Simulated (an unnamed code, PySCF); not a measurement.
Problem. Find candidates with mean static polarisability 25 to 36 bohr³ (B3LYP/def2-TZVPD, PySCF); atomisation energy De 350 to 490 kJ/mol (CCSD(T)/CBS(def2-TZVPPD,def2-QZVPPD), the unnamed code); highest occupied level -12 to -9 eV (ωB97X/def2-TZVPD, PySCF).

Solution. Several could match; the one computed here: 

```
substance             mean static polarisability  atomisation energy De  highest occupied level                                                                                                                                                          conditions
--------------------  --------------------------  ---------------------  ----------------------  ------------------------------------------------------------------------------------------------------------------------------------------------------------------
H2Zn (SMILES [ZnH2])                  29.0 bohr³           436.8 kJ/mol               -10.44 eV  gas phase, geometry r2SCAN-D4/def2-TZVPD; geometry B3LYP-D3(BJ)/def2-TZVP (unnamed code). Frozen core, no spin-orbit coupling; gas phase, geometry PBE-D3(BJ)/def2-TZVPD
```

Stability and synthesis are not judged here.
